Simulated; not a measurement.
**Cm3Re in the antiAuCu3 structure**

Level of theory: DFT, PBEsol, scalar-relativistic, collinear spin; plane waves to 420 eV with PAW datasets, Γ-centred 8×8×8 mesh, 0.05 eV Gaussian smearing. The datasets are the program's generated set soft_2.

```
Cm Re
1.0
     4.61465    0.00000    0.00000
     0.00000    4.61465    0.00000
     0.00000    0.00000    4.61465
Cm Re
3 1
Direct
  0.00000 0.50000 0.50000
  0.50000 0.50000 0.00000
  0.50000 0.00000 0.50000
  0.00000 0.00000 0.00000
```

This is a trial structure made by placing the elements on a prototype's sites, so it needn't be the stable form.

Magnetic state: ferromagnetic, site spin moments Cm 6.74; Re -0.39 μB.

At this volume the pressure is -5.6 GPa, so the search was stopped short, and this level's equilibrium lies at a smaller volume.

Path: Γ–X–M–Γ–R–X | R–M, with Γ = (0.000, 0.000, 0.000), X = (0.000, 0.500, 0.000), M = (0.500, 0.500, 0.000), R = (0.500, 0.500, 0.500) in reciprocal vectors of the calculation's cell.

Q: Is it a metal or an insulator, and if it has a gap, where are the band edges on this path?

A: A metal: bands cross the Fermi level.

Bands as a text map, energy in eV from the Fermi level (dashes), each leg drawn with the same width, + spin up, o spin down, # both:
```
  4.86 |  o   oooooooooo  +oo           ++#o o   +o o
  4.57 |+ oo+ +o#oooo oo+ o  + o   o o o  #o  o    oo
  4.29 | +  o ###+++    +  o+ o          +o#     o+  
  4.00 |  +o o  ++  +  +#+oo+ + o o   o  o#    oo o  
  3.71 |  + o+o# o++ ++++  ++    +  + o +o #++  oo ++
  3.43 |  o#  + #+#+++++ o#+  ++ oo  +  o #   +oo   +
  3.14 |oo  +++++o +++ + o +oooo  o#oooooo++oooo o++ 
  2.86 |++#+  ++++#o      #o++ o#o ooo #  ++ooo# +   
  2.57 | +  ++   + oo   ooo + + o #o  #o ++    o  #  
  2.29 |  +ooo++    oooo#oo#   o  #+++#oo+ +++  #oooo
  2.00 |  o o o +o#ooooo ##o  o+o+o  +#o+o+   +++#ooo
  1.71 |ooo#ooooo#o#ooooo##ooooo o##o#####oooo##o#ooo
  1.43 |oooooooooooooooo###ooooo##o######ooo###oooooo
  1.14 |ooo##ooooo#o#ooo##ooooo####ooo##ooooooo##o#oo
  0.86 |o##oo#ooooo###o#o####o#ooooooo#o#ooooooo#oooo
  0.57 |###oo#+oooooo####oo####oo##ooo#o##ooooooo+###
  0.29 |ooo#  ####+##o+ooo+oooo#ooo###o#o#########+++
  0.00 |---o#o-++###+#o+#+oo---o+-#ooo+++#o+ooo-+##oo
 -0.29 |     +###+ o###o#        + + +##o++# ++#ooo##
 -0.57 |     o +++##+### o      o##o####+o++#########
 -0.86 |      #ooo###oo +         o   oo#+oo  oo   oo
 -1.14 |     ########oooo#      +o     oo###    ooo o
 -1.43 |    o+#+++oo+#o##o#     o       #o++       oo
 -1.71 |   o+##oooooo+++###o   #        #ooo      #++
 -2.00 |  ####o     ###o #+#o o++#  ++ #    ++   ####
 -2.29 |###+#++++++#++++++#+##++###+++##++++++++##+++
 -2.57 |+++#+#++++#++##++++#+++#++#+++###++++++#+++##
 -2.86 |+####+#+##+##++#+++##+#++++####++##+###+++#++
        Γ      X      M      Γ      R      XR       M
```

Without a U the 5f levels of Cm lie too near the Fermi level, so their share of the states there, and what hangs on it, is overstated. Spin–orbit coupling, which matters for such heavy elements, is left out. The run wasn't fully tested for a lower electronic state. Site moments are of spin, integrated over atomic spheres. Only parallel moments were tried, so the real magnetic order may be another.

Time and hardware: the run behind this (4 atoms in its input, 2 SCF iterations) took 27 s of wall time on 4 threads (processor not recorded). The program was a development build.
